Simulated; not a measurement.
BaS$_{2}$ in space group C2/c (No. 15; Ba on 4e, S on 8f) at seven volumes, plane-wave PAW PBE, shape and atoms relaxed at each. One row is withheld.

```tsv
V (Å³/atom)	P (GPa)
27.265	4.01
28.164	2.47
29.063	?
29.962	0.00
30.861	-0.95
31.759	-1.75
32.658	-2.41
```

Question: Fit the shown pressures and predict the withheld one.

Answer: P = (3/2)B₀(x^(7/2) − x^(5/2))[1 + (3/4)(B′ − 4)(x − 1)] with x = (V₀/V)^(2/3). Least squares on the six rows gives V₀ = 29.966 Å³/atom, B₀ = 34.3 GPa, B′ = 4.59. At V = 29.063, x = 1.0206 and P = 1.13 GPa. The run itself gave 1.13 GPa.

The workflow started from an entry of the Crystallography Open Database (COD). Its standing as an ambient phase is unchecked. Symmetry was held in the PBE relaxation; whether a distortion lowers the energy is not shown. Spin–orbit coupling is left out wherever it is not named.

Potentials: the later of the program's two PAW sets.
